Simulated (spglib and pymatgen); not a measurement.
Space group I4/mmm (No. 139); a = 3.9887 Å, b = 3.9887 Å, c = 12.5888 Å, α = 90.00°, β = 90.00°, γ = 90.00°

| atom | site | symmetry | x | y | z |
|---|---|---|---|---|---|
| La | 4e | 4mm | 0.0000 | 0.0000 | 0.3516 |
| Cu | 2a | 4/mmm | 0.0000 | 0.0000 | 0.0000 |
| O | 4c | mmm. | 0.0000 | 0.5000 | 0.0000 |
| O | 4d | -4m2 | 0.0000 | 0.5000 | 0.2500 |

Q: Compute the powder pattern for Fe Kα radiation (λ = 1.93735 Å).

A: Simulated powder pattern, Fe Kα, λ = 1.93735 Å (kinematic, ideal powder, no thermal factors, no anomalous dispersion; the 30 strongest lines at most, above 1 %, up to 2θ = 90°):

```
2θ (°)  I/Imax (%)    hkl
------  ----------  -----
29.52           16  (101)
35.85          2.1  (004)
39.15          100  (103)
40.17           32  (110)
54.13          2.7  (105)
54.93           17  (114)
54.99          7.1  (006)
58.12           25  (200)
66.52          3.6  (211)
70.20          1.8  (204)
70.26           14  (116)
72.32           35  (213)
72.43          6.2  (107)
75.99          1.9  (008)
83.44          1.5  (215)
84.15          8.9  (206)
86.77          8.3  (220)
89.64          1.5  (118)
```

Structure: Materials Project mp-1077929, relaxed with DFT. By spglib and pymatgen, symprec 0.01 Å.
